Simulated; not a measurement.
## RaSe (CrB-type structure)

Computed with an electronic-structure code (plane waves, PAW, 600 eV cutoff): PBE, scalar-relativistic, no spin polarisation, 6×6×4 k-mesh, Gaussian smearing of 0.05 eV. The datasets are the program's generated set soft_2.

```yaml
crystal:
  lattice:
    - [2.20892, -6.49226, 0.00000]
    - [2.20892, 6.49226, 0.00000]
    - [0.00000, 0.00000, 5.22808]
  atoms:
    - { symbol: Ra, position: [0.87854, 0.12146, 0.25000] }
    - { symbol: Ra, position: [0.12146, 0.87854, 0.75000] }
    - { symbol: Se, position: [0.62118, 0.37882, 0.25000] }
    - { symbol: Se, position: [0.37882, 0.62118, 0.75000] }
```

This is a trial structure: the heavier alkaline earths' oxides and chalcogenides take the rock-salt structure.

The cell above was scaled in volume, and shape and atoms were relaxed at each volume within its symmetry. Energies are counted from the cell above.

Cell and atoms are those of this level's equilibrium.

```tsv
V (Å³/atom)	ΔE (meV/atom)	P (GPa)	gap on the mesh (eV)
35.43	10.4	1.76	2.03
35.99	5.3	1.22	2.05
36.74	1.2	0.54	2.08
37.49	0.0	0.00	2.11
38.24	1.2	-0.50	2.11
38.99	4.1	-0.79	2.06
40.11	?	?	?
41.24	19.0	-1.16	1.88
```

Fill in the withheld row.

ΔE (meV/atom): 10.9, P (GPa): -1.09, gap on the mesh (eV): 1.96.

Can a bulk modulus be trusted from these points?

No. The energies are smooth (scatter 0.08 meV/atom), but the fit's B0′ of 11.7 is out of the usual range: the curve is too flat or too lopsided over this range, as for soft or weakly bound crystals, and a third-order form can't fix it.

Kohn–Sham gaps of semilocal functionals lie under measured ones, often by a third or more. Spin–orbit coupling, which matters for such heavy elements, is left out.

Wall times with 4 atoms in the input, where recorded: PBE fixed-volume relaxation (7 runs), 41 to 80 s each; PBE single point, 62 s. They ran on 2 threads (processor not recorded). The times give a sense of scale, and aren't a controlled comparison. The program was a development build.
